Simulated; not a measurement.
CdF2 (fluorite, space group No. 225) under volume change, LDA (plane waves, PAW), scaled uniformly.

```json
[
 {"V (Å³/atom)": "11.276", "E − E(relaxed) (meV/atom)": "47.7", "P (GPa)": "15.00", "gap on the k-mesh (eV)": "3.36"},
 {"V (Å³/atom)": "11.648", "E − E(relaxed) (meV/atom)": "(withheld)", "P (GPa)": "(withheld)", "gap on the k-mesh (eV)": "(withheld)"},
 {"V (Å³/atom)": "12.020", "E − E(relaxed) (meV/atom)": "4.7", "P (GPa)": "4.15", "gap on the k-mesh (eV)": "3.13"},
 {"V (Å³/atom)": "12.392", "E − E(relaxed) (meV/atom)": "0.0", "P (GPa)": "-0.01", "gap on the k-mesh (eV)": "3.02"},
 {"V (Å³/atom)": "12.763", "E − E(relaxed) (meV/atom)": "4.2", "P (GPa)": "-3.49", "gap on the k-mesh (eV)": "2.91"},
 {"V (Å³/atom)": "13.135", "E − E(relaxed) (meV/atom)": "(withheld)", "P (GPa)": "(withheld)", "gap on the k-mesh (eV)": "(withheld)"},
 {"V (Å³/atom)": "13.507", "E − E(relaxed) (meV/atom)": "33.6", "P (GPa)": "-8.87", "gap on the k-mesh (eV)": "2.71"}
]
```

Complete the blanks.


- 13.135, E − E(relaxed) (meV/atom): 15.8
- 13.135, P (GPa): -6.42
- 13.135, gap on the k-mesh (eV): 2.81
- 11.648, E − E(relaxed) (meV/atom): 19.9
- 11.648, P (GPa): 9.10
- 11.648, gap on the k-mesh (eV): 3.24

What does a third-order Birch–Murnaghan fit give for V₀, B₀ and B′?

V₀ = 12.39 Å³/atom, B₀ = 127 GPa, B′ = 4.8.

How does the gap respond to pressure near equilibrium?

dE_g/d ln V ≈ -3.6 eV, so dE_g/dP = −(dE_g/d ln V)/B₀ ≈ 28 meV/GPa (for the gap sampled on this mesh).

Space group Fm-3m (fluorite). Symmetry was held in the LDA relaxation. Scalar-relativistic: spin–orbit coupling is off unless named, which matters more the heavier the elements.

Potentials: the earlier of the program's two PAW sets. The files were generated under PBE; for other functionals the program regenerates the frozen cores, and for LDA and PBEsol the local potential too.
